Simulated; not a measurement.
Input:

Input:
```yaml
crystal:
  lattice:
    - [-1.58, 1.58, 1.58]
    - [1.58, -1.58, 1.58]
    - [1.58, 1.58, -1.58]
  atoms:
    - { symbol: W, position: [0.0, 0.0, 0.0] }
kpoints:
  mp_grid: { grid: [15, 15, 15] }
hamiltonian:
  xc: r2scan
  pseudopotentials: { paw: { folder: ./paw }, kind: paw }
scf:
  occupations: { method: gaussian, width: 0.1 }
relax:
  f_tol: 0.02
  max_steps: 150
  cell: {}
output: { eigenvalues: true }
```

Output (shortened):

```
Pseudopotential: W, paw, valence charge 14
Functional definition: r2SCAN
Crystal: 1 atoms, lattice volume = 15.777 Å³
Basis set: ecut = 500 eV, 381 PW (Γ), exchange–correlation on 80×80×80 points (64 copies of the dense FFT grid, shifted against one another)
Bands: 11, of which v1, the nominal top of the filled ones, is band 7 counted from 1 (6 counted from 0)
Symmetry: 48 space group operations
Space group: Im-3m (ITA 229), of the structure as read, at distance tolerance 2.5e-5 Å
k-points: 120 of 3375
SCF iter   1: F=—  HF=-10398.280402 eV  |F-HF|=—  |Δ(HF+E_count)|=         —  Δρ=6.00e-2  dr2=4.61e-1  dr2_τ=2.35e-2  ethr=3.10e-3  ⟨swp⟩=5.0  Hψ=6908  notcnv=0
preconditioner: auto → none
SCF iter   2: F=—  HF=-10398.238727 eV  |F-HF|=—  |Δ(HF+E_count)|=   4.17e-2  Δρ=2.59e-2  dr2=4.49e-2  dr2_τ=1.46e-2  ethr=3.10e-3  ⟨swp⟩=2.8  Hψ=3357  notcnv=0  defer=9
SCF iter   3: F=—  HF=-10398.253946 eV  |F-HF|=—  |Δ(HF+E_count)|=   1.52e-2  Δρ=7.98e-3  dr2=3.14e-3  dr2_τ=3.61e-4  ethr=3.20e-4  ⟨swp⟩=3.0  Hψ=2448  notcnv=0  defer=9
SCF iter   4: F=—  HF=-10398.256411 eV  |F-HF|=—  |Δ(HF+E_count)|=   2.47e-3  Δρ=3.60e-4  dr2=6.81e-6  dr2_τ=1.26e-6  ethr=2.24e-5  ⟨swp⟩=2.4  Hψ=2139  notcnv=0  defer=9
SCF iter   5: F=—  HF=-10398.256421 eV  |F-HF|=—  |Δ(HF+E_count)|=   9.60e-6  Δρ=2.20e-5  dr2=2.34e-8  dr2_τ=6.98e-9  ethr=7.14e-10  ⟨swp⟩=4.4  Hψ=7174  notcnv=0
SCF iter   6: F=-10398.256421 eV  HF=-10398.256421 eV  |F-HF|=1.16e-10  |Δ(HF+E_count)|=   1.26e-9  Δρ=2.35e-6  dr2=2.28e-10  dr2_τ=5.81e-11  ethr=1.67e-10  ⟨swp⟩=2.0  Hψ=4256  notcnv=0
SCF 1 converged in 6 iterations: F = -10398.256421 eV  dr2 = 2.28e-10
relax step   1: F+E_penalty+E_count = -10398.25642091 eV  Δ(F+E_penalty+E_count) = +0.000e0 eV  max|allowed force component| = 0.000e0 eV/Å  Δτ_max = 0.0000 Å  P = +2.902 GPa  Ω = 15.777 Å³  (6 SCF iters, dr2 threshold 1.00e-7 eV, accepted)
Crystal: 1 atoms, lattice volume = 16.313 Å³
iter 1 solved again at ethr=1.99e-7 eV; its pass at ethr=3.10e-3 eV (dr2=2.79e-5 eV) is discarded
SCF iter   1: F=—  HF=-10398.224920 eV  |F-HF|=—  |Δ(HF+E_count)|=         —  Δρ=7.84e-4  dr2=2.17e-5  dr2_τ=1.92e-2  ethr=1.99e-7  ⟨swp⟩=2.3  Hψ=9971  notcnv=0
preconditioner: auto → none
SCF iter   2: F=—  HF=-10398.247836 eV  |F-HF|=—  |Δ(HF+E_count)|=   2.29e-2  Δρ=8.27e-4  dr2=3.93e-5  dr2_τ=6.59e-6  ethr=1.55e-7  ⟨swp⟩=3.4  Hψ=3076  notcnv=0
SCF iter   3: F=—  HF=-10398.247907 eV  |F-HF|=—  |Δ(HF+E_count)|=   7.16e-5  Δρ=2.89e-4  dr2=4.75e-6  dr2_τ=9.57e-7  ethr=1.55e-7  ⟨swp⟩=3.0  Hψ=2199  notcnv=0
SCF iter   4: F=—  HF=-10398.247917 eV  |F-HF|=—  |Δ(HF+E_count)|=   9.09e-6  Δρ=5.14e-5  dr2=1.74e-7  dr2_τ=7.50e-8  ethr=3.39e-8  ⟨swp⟩=2.2  Hψ=2043  notcnv=0
SCF iter   5: F=-10398.247917 eV  HF=-10398.247917 eV  |F-HF|=2.78e-8  |Δ(HF+E_count)|=   9.69e-8  Δρ=1.84e-5  dr2=2.37e-8  dr2_τ=2.71e-9  ethr=7.14e-10  ⟨swp⟩=5.0  Hψ=5467  notcnv=0
SCF 2 converged in 5 iterations: F = -10398.247917 eV  dr2 = 2.37e-8
relax step   2: F+E_penalty+E_count = -10398.24791667 eV  Δ(F+E_penalty+E_count) = +8.504e-3 eV  max|allowed force component| = 0.000e0 eV/Å  Δτ_max = 0.0000 Å  P = -7.582 GPa  Ω = 16.313 Å³  energy of the carried Pulay correction = -1.514e-4 eV  (5 SCF …
Crystal: 1 atoms, lattice volume = 15.922 Å³
iter 1 solved again at ethr=1.02e-7 eV; its pass at ethr=3.10e-3 eV (dr2=1.43e-5 eV) is discarded
SCF iter   1: F=—  HF=-10398.246634 eV  |F-HF|=—  |Δ(HF+E_count)|=         —  Δρ=6.02e-4  dr2=1.48e-5  dr2_τ=9.84e-3  ethr=1.02e-7  ⟨swp⟩=2.5  Hψ=10017  notcnv=0
preconditioner: auto → none
SCF iter   2: F=—  HF=-10398.257584 eV  |F-HF|=—  |Δ(HF+E_count)|=   1.09e-2  Δρ=5.73e-4  dr2=1.82e-5  dr2_τ=3.91e-6  ethr=1.02e-7  ⟨swp⟩=3.1  Hψ=2542  notcnv=0
SCF iter   3: F=—  HF=-10398.257624 eV  |F-HF|=—  |Δ(HF+E_count)|=   4.08e-5  Δρ=2.35e-4  dr2=2.91e-6  dr2_τ=6.36e-7  ethr=1.02e-7  ⟨swp⟩=3.0  Hψ=2252  notcnv=0
SCF iter   4: F=—  HF=-10398.257625 eV  |F-HF|=—  |Δ(HF+E_count)|=   4.80e-7  Δρ=1.71e-5  dr2=2.89e-8  dr2_τ=3.70e-9  ethr=2.08e-8  ⟨swp⟩=2.2  Hψ=2073  notcnv=0
SCF iter   5: F=—  HF=-10398.257626 eV  |F-HF|=—  |Δ(HF+E_count)|=   6.88e-7  Δρ=1.11e-5  dr2=6.94e-9  dr2_τ=2.03e-9  ethr=2.06e-10  ⟨swp⟩=2.2  Hψ=2055  notcnv=0
SCF iter   6: F=—  HF=-10398.257626 eV  |F-HF|=—  |Δ(HF+E_count)|=   8.49e-9  Δρ=4.76e-6  dr2=1.46e-9  dr2_τ=2.55e-10  ethr=4.96e-11  ⟨swp⟩=2.5  Hψ=2030  notcnv=0
SCF iter   7: F=—  HF=-10398.257626 eV  |F-HF|=—  |Δ(HF+E_count)|=   1.80e-9  Δρ=1.76e-6  dr2=2.08e-10  dr2_τ=4.03e-11  ethr=1.04e-11  ⟨swp⟩=2.6  Hψ=2106  notcnv=0
SCF iter   8: F=—  HF=-10398.257626 eV  |F-HF|=—  |Δ(HF+E_count)|=  2.46e-10  Δρ=5.59e-7  dr2=2.12e-11  dr2_τ=3.90e-12  ethr=1.49e-12  ⟨swp⟩=2.7  Hψ=2146  notcnv=0
SCF iter   9: F=-10398.257626 eV  HF=-10398.257626 eV  |F-HF|=7.28e-12  |Δ(HF+E_count)|=  3.27e-11  Δρ=1.29e-7  dr2=1.11e-12  dr2_τ=2.11e-13  ethr=1.00e-12  ⟨swp⟩=5.0  Hψ=4671  notcnv=0
SCF 3 converged in 9 iterations: F = -10398.257626 eV  dr2 = 1.11e-12
relax step   3: F+E_penalty+E_count = -10398.25762553 eV  Δ(F+E_penalty+E_count) = -1.205e-3 eV  max|allowed force component| = 0.000e0 eV/Å  Δτ_max = 0.0000 Å  P = -0.119 GPa  Ω = 15.922 Å³  energy of the carried Pulay correction = -4.142e-5 eV  (9 SCF iters, accepted)
Crystal: 1 atoms, lattice volume = 15.916 Å³
iter 1 solved again at ethr=4.25e-11 eV; its pass at ethr=3.10e-3 eV (dr2=5.95e-9 eV) is discarded
SCF iter   1: F=—  HF=-10398.257627 eV  |F-HF|=—  |Δ(HF+E_count)|=         —  Δρ=9.14e-6  dr2=3.16e-9  dr2_τ=2.38e-6  ethr=4.25e-11  ⟨swp⟩=2.7  Hψ=9236  notcnv=0
preconditioner: auto → none
SCF iter   2: F=-10398.257629 eV  HF=-10398.257629 eV  |F-HF|=9.73e-9  |Δ(HF+E_count)|=   2.72e-6  Δρ=9.20e-6  dr2=4.67e-9  dr2_τ=8.60e-10  ethr=2.25e-11  ⟨swp⟩=2.0  Hψ=4917  notcnv=0
SCF 4 converged in 2 iterations: F = -10398.257629 eV  dr2 = 4.67e-9
relax step   4: F+E_penalty+E_count = -10398.25762940 eV  Δ(F+E_penalty+E_count) = -3.872e-6 eV  max|allowed force component| = 0.000e0 eV/Å  Δτ_max = 0.0000 Å  P = +0.003 GPa  Ω = 15.916 Å³  energy of the carried Pulay correction = -3.972e-5 eV  (2 SCF …
Crystal: 1 atoms, lattice volume = 15.916 Å³
Basis set: ecut = 500 eV, 381 PW (Γ), exchange–correlation on 96×96×96 points (64 copies of the dense FFT grid, shifted against one another)
iter 1 solved again at ethr=2.40e-9 eV; its pass at ethr=3.10e-3 eV (dr2=3.36e-7 eV) is discarded
SCF iter   1: F=—  HF=-10398.257667 eV  |F-HF|=—  |Δ(HF+E_count)|=         —  Δρ=1.96e-5  dr2=9.47e-9  dr2_τ=3.99e-8  ethr=2.40e-9  ⟨swp⟩=3.1  Hψ=11232  notcnv=0
preconditioner: auto → none
SCF iter   2: F=—  HF=-10398.257667 eV  |F-HF|=—  |Δ(HF+E_count)|=   1.83e-8  Δρ=9.97e-6  dr2=2.49e-9  dr2_τ=1.69e-9  ethr=6.76e-11  ⟨swp⟩=2.5  Hψ=1787  notcnv=0
SCF iter   3: F=—  HF=-10398.257667 eV  |F-HF|=—  |Δ(HF+E_count)|=   4.04e-9  Δρ=5.29e-7  dr2=3.99e-11  dr2_τ=7.87e-12  ethr=1.78e-11  ⟨swp⟩=2.3  Hψ=1795  notcnv=0
SCF iter   4: F=-10398.257667 eV  HF=-10398.257667 eV  |F-HF|=7.28e-12  |Δ(HF+E_count)|=  5.46e-12  Δρ=2.50e-7  dr2=5.56e-12  dr2_τ=1.36e-12  ethr=1.00e-12  ⟨swp⟩=5.0  Hψ=4674  notcnv=0
SCF 5 converged in 4 iterations: F = -10398.257667 eV  dr2 = 5.56e-12
relax step   5: F+E_penalty+E_count = -10398.25766732 eV  Δ(F+E_penalty+E_count) = -3.791e-5 eV  max|allowed force component| = 0.000e0 eV/Å  Δτ_max = 0.0000 Å  P = +0.001 GPa  Ω = 15.916 Å³  stress off target by 1.41e-3 GPa  SCF on the basis re-selected at …
basis re-selected at this cell: Δ(F+E_penalty+E_count) = -3.791e-5 eV, ΔP = -0.001 GPa vs the last step
SCF converged after 4 iterations
Stability not checked: this state was not tested for a lower state beside it, because too few of the mixer's solves of this state at the end of the SCF gave a …
Free energy (F): -10398.257667 eV
Harris-Foulkes:  -10398.257667 eV  (|F-HF|=7.28e-12)
Internal energy: -10398.256895 eV  (E = F + TS)
E sigma→0 (E₀):  -10398.257281 eV
Entropy (-TS):   -0.000773 eV (-0.773 meV/atom)
Fermi energy:    22.126912 eV
--- Per-component energies (eV) ---
  E_band       = -100.136609
  E_kinetic    = 422.064842
  E_local      = -544.757540  (includes V_loc(G=0)·N_el)
  E_nonlocal   = -24.913141
  E_hartree    = 228.544003
  E_xc         = -250.405288
  E_vxc        = -252.758887  (∫ρ·V_xc dr)
  E_paw        = -8607.763139  (= ΣΔE_a)
  E_vpaw       = -170.033343  (= ΣTr[D̂ρ^β])
  E_aug_tail   = 0.000078  (compensation charges beyond the density's cutoff)
  E_vtau       = 13.173329  (kinetic-family band-sum trace: ∫τ·v_τ [+ j·A + Jᵃ·Aᵃ] dr)
  E_ewald      = -1620.438557
  E_core_change = -0.588154  (= ΣΔE_core)
  E_smearing   = -0.000773  (= −TS)
  E_closure    = 0.000000  (closes the sum)
  Σ components = -10398.257667   (vs F -10398.257667, Δ=0.00e0)
  [band-id]    e_kinetic+e_local+e_nonlocal+2·e_hartree+e_vxc+e_vpaw+e_augmentation_tail+e_vtau = -100.136654   (vs E_band -100.136609, Δ=-4.58e-5)
--- Forces (eV/Å), atoms counted from 1 ---
  atom   1  W      0.00000000     0.00000000     0.00000000
  max |Σ_I F_I| component: 0.0 eV/Å
--- Stress (GPa, compression-positive) ---
        0.001406       0.000000       0.000000
        0.000000       0.001406       0.000000
        0.000000       0.000000       0.001406
  P = ⅓ Tr σ = 0.0014 GPa (0.014 kbar)
--- Band table (eV; the first three rows and the last of 120) ---
  k-point 0: bands = ["-53.8975", "-16.7736", "-16.7736", "-16.7736", "12.0619", "20.8802", "20.8802", "20.8802", "24.7086", "24.7086", "37.3049"]
  k-point 1: bands = ["-53.8912", "-16.8373", "-16.7933", "-16.7739", "12.2862", "20.7438", "20.8475", "21.0957", "24.4899", "24.7087", "37.4921"]
  k-point 2: bands = ["-53.8733", "-17.0145", "-16.8487", "-16.7747", "12.9225", "20.3796", "20.6997", "21.7317", "24.0849", "24.7248", "37.9090"]
  k-point 119: bands = ["-53.6438", "-17.7229", "-17.7117", "-17.7117", "16.2411", "16.2707", "26.9368", "26.9368", "27.3552", "30.3269", "31.3489"]
--- Relaxed structure (4 steps of the walk, 3 accepted, 1 SCFs on fresh bases) ---
  F+E_penalty+E_count = -10398.25766732 eV   max|allowed force component| = 0.000e0 eV/Å   (the final SCF, on the basis selected at the relaxed cell)
  cell:  # Å, volume = 15.9161 Å³
    - [-1.5846203433771444, 1.5846203433771444, 1.5846203433771444]
    - [1.5846203433771444, -1.5846203433771444, 1.5846203433771444]
    - [1.5846203433771444, 1.5846203433771444, -1.5846203433771444]
  atoms:
    - { symbol: W, position: [0.0, 0.0, 0.0] }
```

Cost: around 18 core-seconds (rough) on shared cores.

Symmetry was held in the r²SCAN relaxation. No spin polarisation was allowed. Scalar-relativistic: spin–orbit coupling is off unless named, which matters more the heavier the elements.

Potentials: the earlier of the program's two PAW sets. The files were generated under PBE; for other functionals the program regenerates the frozen cores, and for LDA and PBEsol the local potential too.

The program is a plane-wave DFT code.
